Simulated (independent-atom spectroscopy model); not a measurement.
# X-ray reflectivity of MoSe₂ / WS₂ / Ti / GaAs

Calculated: specular X-ray reflectivity by Parratt recursion with Névot-Croce roughness and Henke factors; no beam divergence or background; θ is the grazing angle of incidence, not 2θ. Photon energy 8047.8 eV; layers from the top.

```tsv
layer	density (g/cm³)	thickness (nm)	roughness of its top (nm)
MoSe₂	6.32	35.3	0.72
WS₂	6.51	14.4	0.75
Ti	3.92	4.52	0.55
GaAs	5.32	substrate	0.64
```

(θ (°), log₁₀ R): (0.070, -0.01), (0.090, -0.01), (0.110, -0.01), (0.130, -0.02), (0.150, -0.02), (0.170, -0.02), (0.190, -0.03), (0.210, -0.03), (0.230, -0.04), (0.250, -0.05), (0.270, -0.06), (0.290, -0.07), (0.310, -0.10), (0.330, -0.18), (0.350, -0.58), (0.370, -0.73), (0.390, -1.06), (0.410, -1.03), (0.430, -1.57), (0.450, -1.30), (0.470, -1.43), (0.490, -2.04), (0.510, -1.65), (0.530, -1.65), (0.550, -2.22), (0.570, -2.12), (0.590, -1.89), (0.610, -2.20), (0.630, -2.64), (0.650, -2.23), (0.670, -2.21), (0.690, -2.67), (0.710, -2.83), (0.730, -2.47), (0.750, -2.52), (0.770, -2.96), (0.790, -3.04), (0.810, -2.77), (0.830, -2.83), (0.850, -3.16), (0.870, -3.23), (0.890, -3.06), (0.910, -3.10), (0.930, -3.34), (0.950, -3.48), (0.970, -3.35), (0.990, -3.30), (1.010, -3.44), (1.030, -3.73), (1.050, -3.72)

The reflectivity stays below one half from 0.35° on. Away from its ends the grid shows 9 minima deeper than 0.02 in log₁₀ R, and log₁₀ R is -3.7 at 1.05°.
